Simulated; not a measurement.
A geometry of N$_{2}$ away from equilibrium: the start of the relaxation of a generated cell, N2 placed in the AFLOW prototype A_tP4_136_f. Calculation: PBEsol (plane waves to 420 eV, PAW, scalar-relativistic). Γ-centred k-mesh 6×6×5 on the run's cell (coarser than for final values), Fermi–Dirac smearing 0.05 eV.

```xyz
4
Lattice="3.9570 0.0000 0.0000 0.0000 3.9570 0.0000 0.0000 0.0000 5.1090" Properties=species:S:1:pos:R:3 pbc="T T T"
N      0.3878     0.3878     0.0000
N      2.3663     1.5907     2.5545
N      1.5907     2.3663     2.5545
N      3.5692     3.5692     0.0000
```

Question: Which atoms carry the largest force, and which way does it point?

Answer: 0.36 eV/Å, on N1, N2, N3, N4 (atoms numbered as listed); on N2 its components are (0.26, -0.26, 0.00).

Question: What is the pressure?

Answer: +1.2 GPa, compression positive.

No spin polarisation in the result. Without a van der Waals term the distances between weakly bound units are poorly fixed.

The run could not lose the symmetry of its start.
